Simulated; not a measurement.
AlGeO$_{3}$:
```xyz
5
Lattice="3.4408 0.0000 0.0000 0.0000 3.4408 0.0000 0.0000 0.0000 4.4807" Properties=species:S:1:pos:R:3 pbc="T T T"
Al     1.7204     1.7204     2.6727
Ge     0.0000     0.0000     0.9235
O      0.0000     1.7204     2.0206
O      1.7204     0.0000     2.0206
O      1.7204     1.7204     4.4165
```

Relaxed with r²SCAN+D4.

Question: Give the Bader charges and basin volumes of the independent atoms, the unnamed program at the r²SCAN+D4 level (PAW).

Answer: 

| atom | Bader charge (e) | Bader volume (Å³) |
|---|---|---|
| Al1 | +2.58 | 3.3 |
| Ge2 | +1.74 | 12.3 |
| O3 | -1.50 | 11.5 |
| O5 | -1.33 | 14.4 |

Space group P4mm. The start of the workflow was typed in or built on a structure type; neither database checked (COD, Materials Project) lists it. Its standing as an ambient phase is unchecked. The r²SCAN+D4 relaxation kept the symmetry of its start; its stability against distortions is not shown here.

Potentials: the earlier of the program's two PAW sets. The files were generated under PBE; for other functionals the program regenerates the frozen cores, and for LDA and PBEsol the local potential too.
